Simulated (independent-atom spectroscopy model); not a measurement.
Simulated survey. Each area is atoms × Dirac-Hartree-Slater cross section × dipole angular factor (unpolarised light) × TPP-2M mean free path, with flat transmission and tabulated elemental binding energies, so there are no chemical shifts. The TPP-2M gap parameter is set to 0, which shortens the paths if the solid is an insulator. Listed are full shells bound by more than 14 eV, with kinetic energy above 150 eV and area above 1 % of the strongest (a doublet is listed only if both partners pass the cuts on binding and kinetic energy, and then whole if its stronger partner passes 1 %); Auger lines and the 2s levels of N, O and F are left out, and shallow levels are bands in real solids. Conditions: photon energy 1253.6 eV, 45° between source and analyser; density 5.346 g/cm³.

Q: Every element of the compound shows at least one peak. Which elements are present, and in what ratio?

| binding energy (eV) | relative intensity |
| --- | --- |
| 14.8 | 2.5 |
| 17.0 | 1.2 |
| 30.3 | 1.2 |
| 47.2 | 6.8 |
| 82.3 | 2.6 |
| 89.9 | 24.1 |
| 92.6 | 16.6 |
| 178.6 | 15.2 |
| 192.0 | 7.2 |
| 253.5 | 5.6 |
| 532.0 | 36.1 |
| 638.7 | 26.8 |
| 649.9 | 13.7 |
| 769.1 | 8.4 |
| 780.5 | 100.0 |
| 795.7 | 67.6 |

In this model the signal per atom, relative to the largest, is 1.00 for the peak at 780.5, 0.402 for the peak at 638.7, 0.135 for the peak at 532.0.

A: Ba₃Mn₂O₈. Assignments: 14.8 Ba 5p3/2, 17.0 Ba 5p1/2, 30.3 Ba 5s, 47.2 Mn 3p, 82.3 Mn 3s, 89.9 Ba 4d5/2, 92.6 Ba 4d3/2, 178.6 Ba 4p3/2, 192.0 Ba 4p1/2, 253.5 Ba 4s, 532.0 O 1s, 638.7 Mn 2p3/2, 649.9 Mn 2p1/2, 769.1 Mn 2s, 780.5 Ba 3d5/2, 795.7 Ba 3d3/2. Intensity over signal per atom gives Ba 100.0/1.00 ≈ 100, Mn 26.8/0.402 ≈ 67, O 36.1/0.135 ≈ 270, in the ratio 3 : 2 : 8.
